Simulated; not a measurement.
MgS:
```xyz
2
Lattice="0.0000 2.6149 2.6149 2.6149 0.0000 2.6149 2.6149 2.6149 0.0000" Properties=species:S:1:pos:R:3 pbc="T T T"
Mg     2.6149     2.6149     2.6149
S      0.0000     0.0000     0.0000
```

Relaxed with PBE.

Question: Give charges and volumes of the independent atoms from Bader basins, plane-wave PAW PBE.

Answer: 

```
atom  Bader charge (e)  Bader volume (Å³)
----  ----------------  -----------------
Mg1              +1.67                5.9
S2               -1.67               29.8
```

Space group Fm-3m (rock salt). The cell was relaxed with PBE under the symmetry of its start; phonons on a q-mesh show no instability.

Potentials: the later of the program's two PAW sets.
